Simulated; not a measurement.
Straining Sn₂Ru

Theory: DFT PBEsol, scalar-relativistic, plane waves, PAW. Run with 420 eV cutoff, 6×6×6 k-mesh, Gaussian smearing of 0.10 eV, no spin polarisation.

Starting point, cell and atoms relaxed:

```
CELL_PARAMETERS angstrom
6.35556 0.00000 0.00000
0.00000 6.35556 0.00000
0.00000 0.00000 5.71154
ATOMIC_POSITIONS crystal
Sn 0.16269 0.66269 0.00000
Sn 0.33731 0.16269 0.00000
Sn 0.33731 0.83731 0.50000
Sn 0.16269 0.33731 0.50000
Sn 0.66269 0.16269 0.50000
Sn 0.83731 0.66269 0.50000
Sn 0.83731 0.33731 0.00000
Sn 0.66269 0.83731 0.00000
Ru 0.00000 0.00000 0.25000
Ru 0.00000 0.00000 0.75000
Ru 0.50000 0.50000 0.75000
Ru 0.50000 0.50000 0.25000
```

Deformation: all cell vectors scaled alike, the atoms relaxed, all within the symmetry that the strain leaves. Energies are extrapolated to zero smearing. Stress is positive in compression, on the Cartesian axes of the cell above. On this cell's mesh the reference holds a stress of up to 0.15 GPa.

| strain (%) | ΔE (meV/atom) | a (Å) | b (Å) | c (Å) | σxx (GPa) | σyy (GPa) | σzz (GPa) |
| --- | --- | --- | --- | --- | --- | --- | --- |
| -4.5 | 179.2 | 6.070 | 6.070 | 5.455 | 26.89 | 26.89 | 25.97 |
| -3.0 | 74.7 | 6.165 | 6.165 | 5.540 | 15.88 | 15.88 | 15.24 |
| -1.5 | ? | 6.260 | 6.260 | 5.626 | ? | ? | ? |
| +0.0 | 0.0 | 6.356 | 6.356 | 5.712 | 0.04 | 0.04 | -0.15 |
| +1.5 | ? | 6.451 | 6.451 | 5.797 | ? | ? | ? |
| +3.0 | 58.5 | 6.546 | 6.546 | 5.883 | -9.68 | -9.68 | -9.43 |
| +4.5 | 124.1 | 6.642 | 6.642 | 5.969 | -12.88 | -12.88 | -12.51 |

Q: Fill in the row at -1.5 %.

A: ΔE 17.5 meV/atom; σxx 7.05 GPa; σyy 7.05 GPa; σzz 6.66 GPa.

Q: Fill in the row at +1.5 %.

A: ΔE 15.6 meV/atom; σxx -5.44 GPa; σyy -5.44 GPa; σzz -5.35 GPa.

Wall-clock times with 12 atoms in the input, where recorded: PBEsol single point, 42 s; PBEsol relaxation (6 runs), 2.2 to 3.8 min each. They ran on one thread of Arm Neoverse V2. Launch command: `dft run input.yaml --threads 1 --pin off --max-ram 2560MiB --backend cpu --events-out ev --progress --plain --runs-dir out`. Each time covers all that its run computed. The hosts were shared, and the program was a development build.
